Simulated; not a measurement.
**Which starts lead to the lowest Ga2Sn2O3 cell?**

Level of theory: DFT PBE, scalar-relativistic, plane waves, PAW. The screen uses 420 eV, coarse Γ-centred meshes (up to 0.6 Å⁻¹ on the start cell), Gaussian smearing of 0.15 eV, tolerances of 0.08 eV/Å and 0.8 GPa and 16 steps at most, with the symmetry of each start kept. No spin polarisation. Energies are free energies per atom, good to about 0.1 eV/atom between metallic cells, end volumes are rough, and groups of ends are read at 0.1 Å.

The candidates are structure types from databases with the species swapped, cells proposed by chemical analogy and random cells on Wyckoff sites, with guessed sizes.

```
 #                    made from                               sites  V start (Å³/atom)
 1          random sites (P4mm)      Ga 1a, 1b; Sn 1b, 1a; O 2c, 1b               20.2
 2        Ni3Pb2Se2 cell (R-3m)              Ga 3b, 3a; Sn 6c; O 9d               15.1
 3        Ni3Pb2Se2 cell (R-3m)              Ga 6c; Sn 3b, 3a; O 9d               15.1
 4        random sites (P6/mmm)                  Ga 2c; Sn 2d; O 3f               19.2
 5        random sites (I4/mmm)              Ga 4d; Sn 4c; O 2b, 4e               16.8
 6  proposed by analogy (I2_13)                 Ga 8a; Sn 8a; O 12b               16.4
 7          random sites (Fmmm)              Ga 8c; Sn 8g; O 8f, 4b               21.0
 8          random sites (R-3m)                  Ga 6c; Sn 6c; O 9e               19.6
 9        random sites (I4/mmm)              Ga 4e; Sn 4c; O 4e, 2a               20.4
10  proposed by analogy (I2_13)                 Ga 8a; Sn 8a; O 12b               16.4
11        random sites (I4/mmm)              Ga 4e; Sn 4c; O 2b, 4d               18.8
12        random sites (I4/mmm)              Ga 4d; Sn 4c; O 4e, 2a               17.4
13   proposed by analogy (R-3m)              Ga 3b, 3a; Sn 6c; O 9e               16.4
14          random sites (P4mm)      Ga 2c; Sn 1b, 1b; O 1b, 1a, 1a               19.0
15   proposed by analogy (R-3m)              Ga 6c; Sn 6c; O 6c, 3a               16.4
16        random sites (P4/mmm)          Ga 2f; Sn 2g; O 1d, 1a, 1b               20.6
17          random sites (P3m1)  Ga 1a, 1b; Sn 1b, 1c; O 1c, 1a, 1c               21.2
18          random sites (Cmmm)          Ga 4e; Sn 2b, 2d; O 4f, 2c               20.3
19         random sites (P-6m2)          Ga 1f, 1a; Sn 2i; O 2i, 1c               17.4
20        random sites (P6/mmm)              Ga 1a, 1b; Sn 2d; O 3g               17.6
21         random sites (P-62m)              Ga 2e; Sn 1a, 1b; O 3g               16.7
22        Tl2Pd3Se2 cell (R-3m)              Ga 3a, 3b; Sn 6c; O 9e               15.5
23        random sites (P6/mmm)                  Ga 2c; Sn 2d; O 3g               17.0
24        random sites (P6/mmm)              Ga 2e; Sn 1a, 1b; O 3g               18.8
25         Mg2H2O3 cell (P-3m1)              Ga 2d; Sn 2d; O 2d, 1a               14.3
26        random sites (P6/mmm)              Ga 2e; Sn 2c; O 1a, 2d               17.2
```

Task: Rank the ends, and say which starts fall together.

Result: The lowest end has space group R-3m (No. 166) and 16.7 Å³/atom; only candidate 15 reaches it. The lowest start before relaxing, candidate 15, is that one.

```tsv
#	E start (eV/atom)	E end (eV/atom)	end group	V end (Å³/atom)	finished	same end as
15	0.26	0.00	R-3m	16.7	yes	-
6	0.44	0.14	I2_13	25.1	yes	-
10	0.32	0.14	I2_13	25.7	yes	6
1	0.79	0.20	P4mm	19.6	stopped early	-
3	0.53	0.25	R-3m	16.8	yes	-
25	5.64	0.28	P-3m1	17.5	yes	-
17	1.14	0.28	P3m1	15.7	stopped early	-
2	0.63	0.29	R-3m	20.0	yes	-
22	0.69	0.29	R-3m	20.1	yes	2
13	0.44	0.29	R-3m	19.9	yes	2
7	2.11	0.44	I4/mmm	16.8	yes	-
8	1.54	0.44	R-3m	25.2	yes	-
14	2.29	0.45	P4mm	17.6	yes	-
11	4.89	0.48	I4/mmm	16.7	stopped early	-
12	0.79	0.51	I4/mmm	16.3	yes	-
4	1.75	0.51	P6/mmm	29.5	yes	-
18	1.47	0.53	Cmmm	18.3	yes	-
5	3.00	0.53	I4/mmm	15.6	stopped early	12
9	1.67	0.55	I4/mmm	19.6	stopped early	-
19	6.39	0.55	P-6m2	20.2	stopped early	-
20	3.83	0.75	P6/mmm	31.7	yes	-
23	4.42	0.75	P6/mmm	35.0	yes	-
26	1.94	1.30	P6/mmm	19.0	yes	-
16	1.59	1.34	P4/mmm	25.9	yes	-
21	8.04	1.50	P-62m	26.7	yes	-
24	2.85	1.52	P6/mmm	26.1	yes	-
```

Energies count from the lowest end; groups are read at 0.1 Å. Cells stopped early, at the step cap or the time limit, are upper bounds. Ends are matched loosely, so a merged end can be a slightly distorted copy, and ends listed apart can be strained forms of one structure.

No dispersion correction is applied, so the spacing and binding between layers, chains or molecules are poorly described (R-3m at 16.7 Å³/atom), and this can change margins and order among such cells. The runs shown took about 20 CPU minutes on Arm Neoverse V2, a shared host. Some types were kept out of the candidates beforehand, so the set may lack a known form.
